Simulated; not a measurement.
Cs2H6Pt, in the lowest among the structures calculated here: Fm-3m (No. 225), cF36; a = b = c = 8.9772 Å, α = β = γ = 90.00°; Cs 8c (0.250, 0.250, 0.250); H 24e (0.000, 0.000, 0.183); Pt 4a (0.000, 0.000, 0.000). The numbers are results of r2SCAN (plane waves to 500 eV, PAW, scalar-relativistic), not measurements. Element references, the lowest calculated here: Pt (I4/mmm, not the ambient form), H (Pa-3, a generated molecular cell), Cs (Im-3m); gases are represented by their molecular solids.

Total energies (eV/atom, σ → 0; comparable only within this code, potentials and settings):

```tsv
phase	E (eV/atom)
Cs2H6Pt (Fm-3m)	-2667.813
Pt (I4/mmm)	-12538.256
H (Pa-3)	-15.945
Cs (Im-3m)	-5686.056
```

### Question
What is the formation energy of this Fm-3m form of Cs2H6Pt from the elements?

### Answer
E_f = -2667.813 − [2 × (-5686.056) + 6 × (-15.945) + 1 × (-12538.256)] / 9 = -0.48 eV/atom (-4.3 eV per formula unit).

Static energies, no anion corrections, no zero-point energy. Values are rounded to 0.01 eV/atom. Spin-orbit coupling is missing from these energies, which matters for elements this heavy. The compounds carry no spin polarisation.
